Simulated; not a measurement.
One crystal and one scan (energy against volume) at two levels, PBEsol (plane waves to 420 eV, PAW, scalar-relativistic) and PBE (plane waves to 420 eV, PAW, scalar-relativistic), each from its own relaxed cell and on its own mesh. The cell shown is that of PBEsol.

Ge3N4 (space group P6_3/m)

```
CELL_PARAMETERS angstrom
      8.05658     0.00000     0.00000
     -4.02829     6.97720     0.00000
      0.00000     0.00000     3.08457
ATOMIC_POSITIONS crystal
  Ge 0.83056 0.23716 0.75000
  Ge 0.16944 0.76284 0.25000
  Ge 0.59340 0.83056 0.25000
  Ge 0.40660 0.16944 0.75000
  Ge 0.76284 0.59340 0.75000
  Ge 0.23716 0.40660 0.25000
  N  0.66667 0.33333 0.75000
  N  0.33333 0.66667 0.25000
  N  0.66963 0.97421 0.75000
  N  0.33037 0.02579 0.25000
  N  0.69542 0.66963 0.25000
  N  0.30458 0.33037 0.75000
  N  0.02579 0.69542 0.75000
  N  0.97421 0.30458 0.25000
```

E(V) scan at fixed shape, V₀ the volume above. The atoms relax within the cell's symmetry.

E stands for the smeared free energy. Ge3N4 was relaxed with its symmetry unable to fall. This structure of Ge3N4 comes from the Materials Project and wasn't matched to a measured cell, so whether it has been observed is unchecked. With the shape held, the modulus is that of even scaling; a crystal free to change shape is softer. Percentages come from the unrounded values. Both scans cover V/V₀ from 0.840 to 1.160.

Results of PBEsol:

- Lattice constant a (Å): 8.057
- Lattice constant c (Å): 3.085
- Relaxed volume (Å³/atom): 12.39
- Pressure at the smallest volume (GPa): 45.6
- Energy cost of the largest compression (meV/atom): 245.7
- Energy cost of the largest expansion (meV/atom): 142.7
- Bulk modulus at fixed cell shape B₀ (third-order Birch-Murnaghan fit) (GPa): 185.4
- Pressure for 5 % compression (fit) (GPa): 10.5

### Question
Estimate the PBE values.

### Answer
| quantity | PBE | PBEsol − PBE |
|---|---|---|
| Lattice constant a (Å) | 8.129 | -0.072 (-0.9 %) |
| Lattice constant c (Å) | 3.114 | -0.029 (-0.9 %) |
| Relaxed volume (Å³/atom) | 12.73 | -0.34 (-2.7 %) |
| Pressure at the smallest volume (GPa) | 42.9 | +2.7 (+6.3 %) |
| Energy cost of the largest compression (meV/atom) | 236.9 | +8.8 (+3.7 %) |
| Energy cost of the largest expansion (meV/atom) | 135.8 | +6.9 (+5.1 %) |
| Bulk modulus at fixed cell shape B₀ (third-order Birch-Murnaghan fit) (GPa) | 172.5 | +12.9 (+7.4 %) |
| Pressure for 5 % compression (fit) (GPa) | 9.8 | +0.7 (+7 %) |

PBEsol gives the higher value for: pressure at the smallest volume; energy cost of the largest compression; energy cost of the largest expansion; bulk modulus at fixed cell shape B₀; pressure for 5 % compression. PBEsol gives the lower value for: lattice constant a; lattice constant c; relaxed volume. Neither level is exact: the differences show how much the result hangs on the functional.

(A scan under strain: stresses follow from slopes of the energy per volume, elastic moduli from its curvatures.)
